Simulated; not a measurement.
**Is this ZrB stable against decomposition?**

Level of theory: DFT PBE, scalar-relativistic, plane waves, PAW. Settings: cutoff 420 eV, Γ-centred meshes spaced at most about 0.3 Å⁻¹, and about 0.25 Å⁻¹ or finer for metals (2π included), Gaussian smearing. No spin polarisation.

Energies over the elements count from the elements' standard structures at the same level, with no fitted energy shifts.

All energies are static (0 K, no zero-point motion).

The competitors are the elements and 3 reference phases of this chemical system (from databases or known types: ZrB, ZrB12, ZrB2), relaxed at the same level; other known phases may be missing.

The candidate was reached from: random cell.

```cif
data_structure
_symmetry_space_group_name_H-M 'P 1'
_symmetry_Int_Tables_number 1
_cell_length_a 2.9417
_cell_length_b 2.9417
_cell_length_c 3.2598
_cell_angle_alpha 90.000
_cell_angle_beta 90.000
_cell_angle_gamma 99.996
_cell_volume 27.78
loop_
_atom_site_label
_atom_site_type_symbol
_atom_site_fract_x
_atom_site_fract_y
_atom_site_fract_z
_atom_site_occupancy
Zr1 Zr 0.50000 0.50000 0.50000 1
B1 B 0.00000 0.00000 0.00000 1
```

Question: Is it stable, and against what?

Answer: Not stable. Its formation energy is 0.015 eV/atom. The lowest competing mixture at this composition is this:

```tsv
phase	space group	source	share of atoms	ΔE_f (eV/atom)
Zr	-	element	0.2500	-0.0009
ZrB2	P6/mmm (No. 191)	Materials Project	0.7500	-1.019
```

The lowest database cell of Zr (-0.0009) lies slightly below the reference, hence the non-zero entry.

The mixture lies at -0.764 eV/atom, and the candidate lies 0.78 eV/atom above it. The candidate matches no cell in the subsets of the Crystallography Open Database and the Materials Project at hand. A phase this far over the hull is unlikely to be made. Shaken at random and relaxed again it fell by 0.70 eV/atom, so it probably isn't a firm minimum. The Crystallography Open Database lists this formula in another space group (No. 225).
